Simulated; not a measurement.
# H in InCu₂

All numbers below come from DFT PBE, scalar-relativistic, plane waves, PAW.

Settings: cutoff 420 eV, Γ-centred mesh 12×12×6 on the computed 6-atom cell, Gaussian smearing of 0.10 eV; no spin polarisation for the host; each changed cell takes a mesh and smearing chosen by its own gap and starts from the host's moments or customary ones, or runs without spin. Cells and atoms are relaxed to the nearest stationary point that keeps the symmetry of their start (forces under 0.02 to 0.04 eV/Å, stress under 0.1 to 0.2 GPa); energies are at zero smearing, without zero-point or thermal terms.

Relaxed host (gap on the mesh 0 eV):

```xyz
6
Lattice="4.4687 0.0000 0.0000 -2.2343 3.8700 0.0000 0.0000 0.0000 5.3831" Properties=species:S:1:pos:R:3 pbc="T T T"
In    0.0000    2.5800    4.0373
In    2.2343    1.2900    1.3458
Cu    0.0000    2.5800    1.3458
Cu    2.2343    1.2900    4.0373
Cu    0.0000    0.0000    0.0000
Cu    0.0000    0.0000    2.6916
```

Cases: (1) 6 H in a 1×1×1 repeat of the cell, at (0.000 0.500 0.000), (0.500 0.000 0.500), (0.500 0.500 0.000), (0.000 0.500 0.500), (0.500 0.000 0.000), (0.500 0.500 0.500) in fractions of that repeat, 1.86 Å from the nearest atom of the relaxed host; (2) 6 H in a 1×1×1 repeat of the cell, at (0.861 0.139 0.750), (0.139 0.861 0.250), (0.722 0.861 0.250), (0.278 0.139 0.750), (0.861 0.722 0.750), (0.139 0.278 0.250) in fractions of that repeat, 1.50 Å from the nearest atom of the relaxed host.

The table gives the energy per H taken from half an H2 molecule (negative: uptake is favourable), the swelling and the final surroundings.

```
case formula energy per H (eV)  ΔV (%) principal strains (%) nearest host atoms of the first H  gap (eV)
   1  InCu2H3               1.16   +31.5        +35.6 -1.5 -1.5               6 (CuIn) from 2.20 Å         0
   2  InCu2H3               0.50   +40.0       +20.6 +20.6 -3.8                 3 (Cu) from 1.70 Å         0
```

Each ion keeps what symmetry its start has, so a lower place off a symmetric site can be missed, above all for H.

Relaxed structure of case 2, the lowest per ion:

```cif
data_structure
_symmetry_space_group_name_H-M 'P6_3/mmc'
_symmetry_Int_Tables_number 194
_cell_length_a 5.3902
_cell_length_b 5.3902
_cell_length_c 5.1800
_cell_angle_alpha 90.000
_cell_angle_beta 90.000
_cell_angle_gamma 120.000
_cell_volume 130.34
loop_
_atom_site_label
_atom_site_type_symbol
_atom_site_symmetry_multiplicity
_atom_site_Wyckoff_symbol
_atom_site_fract_x
_atom_site_fract_y
_atom_site_fract_z
_atom_site_occupancy
In1 In 2 d 0.33333 0.66667 0.75000 1
Cu1 Cu 2 c 0.33333 0.66667 0.25000 1
Cu2 Cu 2 a 0.00000 0.00000 0.00000 1
H1 H 6 h 0.84910 0.15090 0.75000 1
```

In InCu2H3 a bond of the host changes by more than 0.6 Å or the volume by a third: the framework has rearranged or swollen or shrunk strongly, and the figure may no longer describe a topotactic step.

Cost: 3 runs of about 8.7 core-minutes in all, on Intel Xeon Processor @ 2.50GHz (Skylake/Cascade Lake) (shared hosts).